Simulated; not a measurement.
ReSiB in space group Cmcm (No. 63; Si on 4c, B on 4c, Re on 4c) under volume change, r²SCAN (plane waves, PAW), shape and atoms relaxed at each volume.

| V (Å³/atom) | E − E(relaxed) (meV/atom) | P (GPa) |
|---|---|---|
| 10.019 | [?] | [?] |
| 10.350 | [?] | [?] |
| 10.680 | 8.0 | 7.95 |
| 11.010 | 0.0 | 0.00 |
| 11.340 | 7.0 | -6.56 |
| 11.671 | 26.3 | -12.04 |
| 12.001 | 55.9 | -16.48 |

Question: Some entries are withheld; supply them.

Answer: 
- 10.019, E − E(relaxed) (meV/atom): 81.1
- 10.019, P (GPa): 28.67
- 10.350, E − E(relaxed) (meV/atom): 33.9
- 10.350, P (GPa): 17.44

Question: What does a third-order Birch–Murnaghan fit give for B₀ and B′?

Answer: B₀ = 239 GPa, B′ = 5.1.

The start of the workflow was typed in or built on a structure type; neither database checked (COD, Materials Project) lists it. Whether it is the stable phase at ambient conditions was not checked. The cell was relaxed with r²SCAN under the symmetry of its start; its stability against distortions is not shown here. No spin polarisation was allowed. Spin–orbit coupling is left out wherever it is not named.

Potentials: the earlier of the program's two PAW sets. The files were generated under PBE; for other functionals the program regenerates the frozen cores, and for LDA and PBEsol the local potential too.
